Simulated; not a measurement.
SnTe (rock salt)

```yaml
crystal:
  lattice:
    - [0.00000, 3.20443, 3.20443]
    - [3.20443, 0.00000, 3.20443]
    - [3.20443, 3.20443, 0.00000]
  atoms:
    - { symbol: Te, position: [0.00000, 0.00000, 0.00000] }
    - { symbol: Sn, position: [0.50000, 0.50000, 0.50000] }
```

In each cell atom 1 (Te, nearest neighbour Sn at 3.204 Å; its periodic images, 4.5 Å or more away, move with it) moves by s·(1.000, 0.000, 0.000) (along Cartesian x), the rest being held.

Level of theory: PBE (plane waves to 420 eV, PAW, scalar-relativistic). k mesh 7×7×7 (Γ-centred), Fermi-Dirac smearing 0.05 eV. E stands for the smeared free energy. SnTe was relaxed with its symmetry unable to fall. Spin-orbit coupling is left out, though Te is heavy. ΔE is measured from the undisplaced structure.

```tsv
s (Å)	ΔE (meV/cell)
-0.640	withheld
-0.512	209.4
-0.384	65.2
-0.256	9.4
-0.128	-1.2
0.000	0.0
0.128	-1.2
0.256	9.4
0.384	65.2
0.512	209.4
0.640	withheld
```

Task: Fit an even polynomial form (powers 2, 4, 6) to the given rows and predict ΔE at s = 0.640.

Result: Least squares on the 9 given rows: ΔE = (-127.1)·s² + (4287)·s⁴ + (-2880)·s⁶, in meV/cell with s in Å; root-mean-square residual 0.14 meV/cell. At 0.640 the fit gives 469.3 meV/cell; the calculation gives 496.4 meV/cell, so the extrapolation is off by -27.1 (-5.5 %). The quadratic term alone would give -52.1 meV/cell: it is negative, as the undisplaced cell is unstable along this move.

(A displaced cell: forces are minus the slopes of the energy, force constants its curvatures, and phonons follow from these.)
